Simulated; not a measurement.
## Computed properties of B$_{6}$P

B₆P:
```yaml
crystal:
  lattice:
    - [2.98472, 1.72323, 3.92951]
    - [-2.98472, 1.72323, 3.92951]
    - [0.00000, -3.44646, 3.92951]
  atoms:
    - { symbol: B, position: [0.18382, 0.71754, 0.18382] }
    - { symbol: B, position: [0.81618, 0.28246, 0.81618] }
    - { symbol: B, position: [0.18382, 0.18382, 0.71754] }
    - { symbol: B, position: [0.81618, 0.81618, 0.28246] }
    - { symbol: B, position: [0.71754, 0.18382, 0.18382] }
    - { symbol: B, position: [0.28246, 0.81618, 0.81618] }
    - { symbol: B, position: [0.01324, 0.32623, 0.01324] }
    - { symbol: B, position: [0.98676, 0.67377, 0.98676] }
    - { symbol: B, position: [0.01324, 0.01324, 0.32623] }
    - { symbol: B, position: [0.98676, 0.98676, 0.67377] }
    - { symbol: B, position: [0.32623, 0.01324, 0.01324] }
    - { symbol: B, position: [0.67377, 0.98676, 0.98676] }
    - { symbol: P, position: [0.40505, 0.40505, 0.40505] }
    - { symbol: P, position: [0.59495, 0.59495, 0.59495] }
```

Space group R-3m (No. 166); conventional cell a = 5.969 Å, b = 5.969 Å, c = 11.789 Å, α = 90.00°, β = 90.00°, γ = 120.00°.

Method: the unnamed program at the PBEsol level (PAW). The cell and atoms are relaxed at this level. Other levels are named where they apply.

Cell and energy:

```json
{
  "volume_per_atom": "8.66 Å³",
  "density": "2.62 g/cm³",
  "Formation energy from the elements (no fitted shifts)": "-28 kJ/mol of atoms"
}
```

Electronic structure:

```json
{
  "band_gap": "2.39 eV (smallest direct gap 2.42 eV)",
  "valence_band_maximum": "off the standard path, at k = (-0.010, -0.010, 0.245) in fractions of the reciprocal vectors",
  "conduction_band_minimum": "at L (3 equivalent valleys)",
  "electron_effective_mass": "0.19, 0.55, 1.0 mₑ (principal values)",
  "hole_effective_mass": "0.36, 0.75, 7.2 mₑ (principal values)",
  "HSE06 gap on the PBEsol cell": "3.25 eV"
}
```

Mechanics:

```json
{
  "Bulk modulus (Birch–Murnaghan fit)": "204 GPa",
  "Pressure derivative B′": "3.6",
  "Elastic constants (relaxed ions, GPa)": "C11 = 476, C12 = 95.5, C13 = 77.3, C14 = -6.2, C33 = 404, C44 = 197",
  "mechanical_stability": "stable (all eigenvalues of C positive)",
  "hill_bulk_and_shear_moduli": "205 and 190 GPa",
  "Young's modulus": "436 GPa",
  "Poisson's ratio": "0.15",
  "debye_temperature_from_the_elastic_constants": "1350 K"
}
```

Dielectric response:

```json
{
 "Electronic dielectric constant ε∞ (DFPT)": "7.61 (xx = yy), 7.62 (zz)",
 "Static dielectric constant ε0 (ions relaxed, cell fixed)": "7.79 (xx = yy), 8.17 (zz)",
 "Born charges (a third of the trace)": "B -0.22 to -0.10, P +0.96 e"
}
```

Phonons:

```json
{
 "Highest zone-centre frequency (without LO–TO term)": "1055 cm^-1",
 "zone_centre_stability": "no imaginary mode at Γ",
 "dynamical_stability_on_the_path": "stable (no imaginary branch)",
 "zero_point_energy": "126.7 meV/atom",
 "Vibrational entropy at 300 K": "6.5 J/(K·mol of atoms)"
}
```

The first step of the workflow began from a Materials Project structure, measured or hypothetical; the Crystallography Open Database copy checked does not list it. Its standing as an ambient phase is unchecked. The cell was relaxed with PBEsol under the symmetry of its start. The references are the lowest solids computed at this level, not always the standard phases.

Potentials: the earlier of the program's two PAW sets. The files were generated under PBE; for other functionals the program regenerates the frozen cores, and for LDA and PBEsol the local potential too.
